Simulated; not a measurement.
Relaxed-ion elastic tensor of IrC (rock salt, Fm-3m) in GPa (Voigt order), DFT-PBEsol with PAW potentials; density 16.46 g/cm³, 10.30 Å³ per atom.

```
 497   271   271   0.0   0.0   0.0
 271   497   271   0.0   0.0   0.0
 271   271   497   0.0   0.0   0.0
 0.0   0.0   0.0  -102   0.0   0.0
 0.0   0.0   0.0   0.0  -102   0.0
 0.0   0.0   0.0   0.0   0.0  -102
```

Task: Is the crystal mechanically stable?

Result: No: the smallest eigenvalue of C is -102 GPa.

The start of the workflow was typed in or built on a structure type; neither database checked (COD, Materials Project) lists it. Its standing as an ambient phase is unchecked. Symmetry was held in the PBEsol relaxation. At this level the phase is dynamically unstable (imaginary phonons). No spin polarisation was allowed. Its formation energy is positive at this level, so the cell may be metastable or incomplete. As this level gives no gap, shear constants depend on the k-mesh and smearing (Fermi–Dirac, 0.1 eV here). Scalar-relativistic: spin–orbit coupling is off unless named, which matters more the heavier the elements.

Potentials: the earlier of the program's two PAW sets. The files were generated under PBE; for other functionals the program regenerates the frozen cores, and for LDA and PBEsol the local potential too.
